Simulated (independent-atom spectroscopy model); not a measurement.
**SnO₂: X-ray fluorescence**

Material: SnO₂, density 6.95 g/cm³ (nominal value). Simulated primary fluorescence of a thick homogeneous sample (Sherman equation, xraylib cascade cross sections); no secondary enhancement or detector response. Only a fixed set of main lines is modelled (Kα, Kβ; from Sc Lℓ, Lη, Lα, Lβ1-4,6,15, Lγ1-3; from Gd Mα and Mβ, which are rough), and Siegbahn partners within 80 eV are merged at their weighted mean. Lines under 1 keV or 0.3 % are left out.

Conditions: 17.479 keV photons, incidence 45°, take-off 45° from the surface.

```tsv
energy (keV)	assignment	relative intensity	depth (μm)
3.045	Sn Lℓ	2.8	1.9
3.272	Sn Lη	1.2	2.3
3.443	Sn Lα1,2	100.0	2.6
3.663	Sn Lβ1	54.6	3.0
3.734	Sn Lβ3,4	47.5	3.1
3.792	Sn Lβ6	0.95	3.2
3.905	Sn Lβ2,15	15.9	3.4
4.132	Sn Lγ1	3.1	1.4
4.376	Sn Lγ2,3	3.6	1.2
```

The depth is the 1/e sampling depth of each line in this geometry.

No peak is listed for O: its lines are not excited, lie outside the range or fall under the cut.
